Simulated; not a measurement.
CeO2:
```yaml
crystal:
  lattice:
    - [0.00000, 2.71868, 2.71868]
    - [2.71868, 0.00000, 2.71868]
    - [2.71868, 2.71868, 0.00000]
  atoms:
    - { symbol: Ce, position: [0.00000, 0.00000, 0.00000] }
    - { symbol: O, position: [0.75000, 0.75000, 0.75000] }
    - { symbol: O, position: [0.25000, 0.25000, 0.25000] }
```

Relaxed with plane-wave PAW r²SCAN. Indices refer to the conventional cell of Fm-3m, a = 5.4374 Å, b = 5.4374 Å, c = 5.4374 Å, α = 90.00°, β = 90.00°, γ = 90.00°.

Problem. Simulate the powder diffraction pattern (Co Kα, λ = 1.79026 Å; lines above 1 %) up to 2θ = 90°.

Solution. Simulated powder pattern, Co Kα, λ = 1.79026 Å (kinematic, ideal powder, no thermal factors, no anomalous dispersion; the 30 strongest lines at most, above 1 %, up to 2θ = 90°):

```
2θ (°)  d (Å)  I/Imax (%)    hkl
------  -----  ----------  -----
33.13   3.139         100  (111)
38.45   2.719          29  (200)
55.50   1.922          53  (220)
66.19   1.639          42  (311)
69.54   1.570         7.9  (222)
82.37   1.359         8.3  (400)
```

The cell was relaxed with r²SCAN under the symmetry of its start; phonons on a q-mesh show no instability. The workflow began spin-polarised and lost its moments. The volume moved by -22 % from the start of the relaxation. The 4f shell is in the valence. No Hubbard U is applied. Scalar-relativistic: spin–orbit coupling is off unless named, which matters more the heavier the elements.

Potentials: the later of the program's two PAW sets.
